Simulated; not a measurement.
Input:

SrTiO₃:
```
CELL_PARAMETERS angstrom
      3.90683     0.00000     0.00000
      0.00000     3.90683     0.00000
      0.00000     0.00000     3.90683
ATOMIC_POSITIONS crystal
  Sr 0.00000 0.00000 0.00000
  Ti 0.50000 0.50000 0.50000
  O  0.00000 0.50000 0.50000
  O  0.50000 0.50000 0.00000
  O  0.50000 0.00000 0.50000
```

This is the r²SCAN-relaxed structure.

Problem. All from plane-wave PAW r²SCAN, unless another level is named. Give the Bader charges.

Solution. Sr +1.63, Ti +2.34, O -1.32 e.

Problem. Predict the Born charges (a third of the trace).

Solution. Sr +2.52, Ti +7.14, O -3.22 e.

Problem. What about the electronic dielectric constant ε∞ (DFPT)?

Solution. 5.64.

Space group Pm-3m (cubic perovskite). The r²SCAN relaxation kept the symmetry of its start. At this level the phase is dynamically unstable (imaginary phonons). No spin polarisation was allowed. Scalar-relativistic: spin–orbit coupling is off unless named, which matters more the heavier the elements.

Potentials: the later of the program's two PAW sets.
